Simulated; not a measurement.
According to plane-wave PAW HSE06, SrFeO₃ in the cubic perovskite structure (Pm-3m) relaxes to a = 3.834 Å. Sr has 12 nearest neighbours from 2.71 Å (cuboctahedral); Fe has 6 nearest neighbours from 1.92 Å (octahedral).

Electronic character: metallic (no gap). The magnetic state found is ferromagnetic.

The bulk modulus is 166 GPa. Bader charges are Sr +1.64, Fe +1.98, O -1.21 e.

The workflow started from a Materials Project entry (that database holds measured and hypothetical structures alike); the Crystallography Open Database copy checked does not list it. Whether it is the stable phase at ambient conditions was not checked. The cell was relaxed with HSE06 under the symmetry of its start; its stability against distortions is not shown here. The final state is ferromagnetic, chosen from 4 collinear starts compared on coarse meshes with r²SCAN (ties went to the first, and starts can fall back to one state), not a proven ground state. Other orbital occupations within this spin state were not tried. For itinerant 3d metals, meta-GGAs of the SCAN family and hybrids are commonly reported to give too large moments. The hybrid run found no gap, on a coarse k-mesh. Spin–orbit coupling is left out wherever it is not named.

Potentials: the later of the program's two PAW sets.
